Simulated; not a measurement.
Input:

Relaxed hypothetical Zn$_{2}$BiN$_{3}$ (space group Cmc2_1):

```
CELL_PARAMETERS angstrom
      5.08390    -2.90993     0.00000
      5.08390     2.90993     0.00000
      0.00000     0.00000     5.51027
ATOMIC_POSITIONS crystal
  Zn 0.65990 0.99267 0.70446
  Zn 0.34010 0.00733 0.20446
  Zn 0.00733 0.34010 0.70446
  Zn 0.99267 0.65990 0.20446
  Bi 0.68743 0.31257 0.19579
  Bi 0.31257 0.68743 0.69579
  N  0.67010 0.98214 0.07123
  N  0.32990 0.01786 0.57123
  N  0.01786 0.32990 0.07123
  N  0.98214 0.67010 0.57123
  N  0.67567 0.32433 0.59254
  N  0.32433 0.67567 0.09254
```

The atoms are displaced by Q × the pattern below (from a DFPT mode at Γ, largest move 1; Q in Å), at fixed cell.

| atom | x | y | z |
|---|---|---|---|
| Zn1 | -0.012 | 0.986 | -0.097 |
| Zn2 | 0.012 | -0.986 | -0.097 |
| Zn3 | 0.012 | 0.986 | -0.097 |
| Zn4 | -0.012 | -0.986 | -0.097 |
| Bi5 | 0.000 | -0.997 | 0.075 |
| Bi6 | 0.000 | 0.997 | 0.075 |
| N7 | 0.002 | -0.824 | -0.129 |
| N8 | -0.002 | 0.824 | -0.129 |
| N9 | -0.002 | -0.824 | -0.129 |
| N10 | 0.002 | 0.824 | -0.129 |
| N11 | 0.000 | 0.841 | 0.039 |
| N12 | 0.000 | -0.841 | 0.039 |

Computed with PBEsol (plane waves to 420 eV, PAW, scalar-relativistic). k mesh 5×5×5 (Γ-centred), Fermi-Dirac smearing 0.05 eV. Energies are smeared free energies. With partly filled bands, energies and forces of such displacements shift with the k mesh and the smearing. At this level Zn2BiN3 has a gap of only about 0.03 eV, less than the smearing width, so the smearing leaves its band edges partly filled. Spin-orbit coupling is left out, though Bi is heavy. Zn2BiN3 was placed on the given prototype; in this space group it isn't among the measured cells at hand, so it is a hypothetical phase, unless it forms under other conditions. Zn2BiN3 was relaxed with its symmetry unable to fall. ΔE is measured from the undisplaced structure.

The scan covers Q from -0.280 to 0.280 Å in 13 points.

Question: Is the energy the same for displacements of ±0.280 Å, and if not, which side lies higher?

Answer: Not even: the negative side lies higher at ±0.280 Å.

Question: Is this a single well or a double well?

Answer: A single well with its minimum at or next to zero displacement.

Question: What is the energy change at Q = 0.280 Å?

Answer: 707 meV/cell.

Question: What harmonic wavenumber does the curvature at Q = 0 give?

Answer: 82 cm⁻¹.

(For displaced atoms, the force is minus the slope of the energy, and its curvature is a force constant, which sets phonon frequencies.)
